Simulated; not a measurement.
Input file for the program:

Input:
```yaml
crystal:
  lattice:
    - [0.0, 1.9468686797, 1.9468686797]
    - [1.9468686797, 0.0, 1.9468686797]
    - [1.9468686797, 1.9468686797, 0.0]
  atoms:
    - { symbol: Pt, position: [0.0, 0.0, 0.0] }
kpoints:
  mp_grid: { grid: [18, 18, 18] }
  band_path:
    path:
      - [[0.0, 0.0, 0.0], [0.5, 0.0, 0.5], [0.625, 0.25, 0.625]]  # Γ-X-U
      - [[0.375, 0.375, 0.75], [0.0, 0.0, 0.0], [0.5, 0.5, 0.5], [0.5, 0.25, 0.75], [0.5, 0.0, 0.5]]  # K-Γ-L-W-X
    npoints: 18
basis: { xc_grid: 2 }
hamiltonian:
  xc: lda
  pseudopotentials: { kind: paw }
scf:
  n_extra_bands: 8
  convergence: { dr2_threshold: 0.0000000001 }
  occupations: { method: gaussian, width: 0.1 }
checkpoint: { write: metal.run }
output:
  forces: true
  stress: true
  eigenvalues: true
  cutoff_correction: 700 eV
  dos:
    e_range: [-15.0, 12.0]
    de: 0.05
    nscf_kmesh: { grid: [27, 27, 27] }
    projected: { site_lists: { cell: [Pt] } }
```

Output (shortened):

```
Pseudopotential: Pt, paw, valence charge 18
Functional definition: SPW92
Crystal: 1 atoms, lattice volume = 14.758 Å³
Basis set: ecut = 420 eV, 283 PW (Γ), exchange–correlation on 40×40×40 points (8 copies of the dense FFT grid, shifted against one another)
Bands: 17, of which v1, the nominal top of the filled ones, is band 9 counted from 1 (8 counted from 0)
Symmetry: 48 space group operations
Space group: Fm-3m (ITA 225), of the structure as read, at distance tolerance 2.5e-5 Å
k-points: 195 of 5832
SCF iter   1: F=—  HF=-12244.991128 eV  |F-HF|=—  |Δ(HF+E_count)|=         —  Δρ=6.58e-3  dr2=2.51e-3  ethr=1.77e-3  ⟨swp⟩=5.0  Hψ=16996  notcnv=0  defer=4
preconditioner: auto → none
SCF iter   2: F=—  HF=-12244.989958 eV  |F-HF|=—  |Δ(HF+E_count)|=   1.17e-3  Δρ=3.56e-3  dr2=7.38e-4  ethr=1.40e-5  ⟨swp⟩=1.4  Hψ=5054  notcnv=0  defer=9
SCF iter   3: F=—  HF=-12244.989786 eV  |F-HF|=—  |Δ(HF+E_count)|=   1.73e-4  Δρ=6.02e-4  dr2=5.46e-5  ethr=4.10e-6  ⟨swp⟩=2.0  Hψ=3641  notcnv=0  defer=9
SCF iter   4: F=—  HF=-12244.989769 eV  |F-HF|=—  |Δ(HF+E_count)|=   1.70e-5  Δρ=1.09e-4  dr2=8.66e-7  ethr=3.03e-7  ⟨swp⟩=2.1  Hψ=3676  notcnv=0  defer=9
SCF iter   5: F=—  HF=-12244.989769 eV  |F-HF|=—  |Δ(HF+E_count)|=   4.61e-7  Δρ=2.52e-5  dr2=6.98e-8  ethr=4.81e-9  ⟨swp⟩=2.1  Hψ=3950  notcnv=0  defer=9
SCF iter   6: F=—  HF=-12244.989769 eV  |F-HF|=—  |Δ(HF+E_count)|=   8.45e-9  Δρ=8.91e-6  dr2=9.29e-9  ethr=3.88e-10  ⟨swp⟩=1.0  Hψ=2710  notcnv=0  defer=9
SCF iter   7: F=—  HF=-12244.989769 eV  |F-HF|=—  |Δ(HF+E_count)|=  1.18e-10  Δρ=1.64e-6  dr2=3.33e-10  ethr=5.16e-11  ⟨swp⟩=2.0  Hψ=3539  notcnv=0  defer=9
SCF iter   8: F=-12244.989769 eV  HF=-12244.989769 eV  |F-HF|=5.46e-12  |Δ(HF+E_count)|=  1.64e-11  Δρ=2.21e-7  dr2=6.69e-12  ethr=1.00e-12  ⟨swp⟩=7.1  Hψ=12760  notcnv=0
SCF 1 converged in 8 iterations: F = -12244.989769 eV  dr2 = 6.69e-12
NSCF: frozen V_eff on 110 k-points
NSCF: frozen V_eff on 560 k-points
SCF converged after 8 iterations
Free energy (F): -12244.989769 eV
Harris-Foulkes:  -12244.989769 eV  (|F-HF|=5.46e-12)
Internal energy: -12244.979462 eV  (E = F + TS)
E sigma→0 (E₀):  -12244.984616 eV
Entropy (-TS):   -0.010307 eV (-10.307 meV/atom)
Estimated correction to a cutoff of 700 eV: -0.001415 eV
Fermi energy:    23.719054 eV
--- Per-component energies (eV) ---
  E_band       = -125.165646
  E_kinetic    = 639.293776
  E_local      = -1439.409827  (includes V_loc(G=0)·N_el)
  E_nonlocal   = 206.842792
  E_hartree    = 533.192263
  E_xc         = -260.901261
  E_vxc        = -303.407636  (∫ρ·V_xc dr)
  E_paw        = -9177.665051  (= ΣΔE_a)
  E_vpaw       = -294.869327  (= ΣTr[D̂ρ^β])
  E_aug_tail   = 0.000161  (compensation charges beyond the density's cutoff)
  E_ewald      = -2746.796186
  E_core_change = 0.463869  (= ΣΔE_core)
  E_smearing   = -0.010307  (= −TS)
  E_closure    =  0.000000  (closes the sum)
  Σ components = -12244.989769   (vs F -12244.989769, Δ=0.00e0)
  [band-id]    e_kinetic+e_local+e_nonlocal+2·e_hartree+e_vxc+e_vpaw+e_augmentation_tail = -125.165533   (vs E_band -125.165646, Δ=1.13e-4)
--- Forces (eV/Å), atoms counted from 1 ---
  atom   1  Pt     0.00000000     0.00000000     0.00000000
  max |Σ_I F_I| component: 0.0 eV/Å
--- Stress (GPa, compression-positive) ---
       -0.000617       0.000000       0.000000
        0.000000      -0.000617       0.000000
        0.000000       0.000000      -0.000617
  P = ⅓ Tr σ = -0.0006 GPa (-0.006 kbar)
--- Band table (eV; the first three rows and the last of 195) ---
  k-point 0: bands = ["-75.0026", "-28.8734", "-28.8734", "-28.8734", "13.1739", "19.7560", "19.7560", "19.7560", "22.0258", "22.0258", "38.2953", "43.2998", "43.2998", "43.2998", "48.7485", "56.0059", "56.0059"]
  k-point 1: bands = ["-75.0015", "-28.8894", "-28.8757", "-28.8757", "13.3019", "19.6978", "19.8079", "19.8079", "21.9960", "21.9960", "38.4962", "42.6404", "43.4963", "43.4963", "49.4918", "54.3818", "55.2451"]
  k-point 2: bands = ["-74.9983", "-28.9351", "-28.8823", "-28.8823", "13.6737", "19.5483", "19.9437", "19.9437", "21.9320", "21.9320", "39.0457", "41.2540", "44.0682", "44.0682", "50.3820", "52.7903", "53.5446"]
  k-point 194: bands = ["-74.9535", "-29.2408", "-29.1899", "-29.0711", "17.7620", "18.5289", "19.4553", "21.7078", "24.2344", "30.9111", "31.3593", "32.7342", "35.9663", "47.8875", "48.8253", "50.5349", "55.7227"]
```

Cost: about 10 core-seconds (a rough figure) on shared cores.

The cell was relaxed with LDA under the symmetry of its start. No spin polarisation was allowed. Spin–orbit coupling is left out wherever it is not named.

Potentials: the later of the program's two PAW sets.

The program is a plane-wave DFT code.
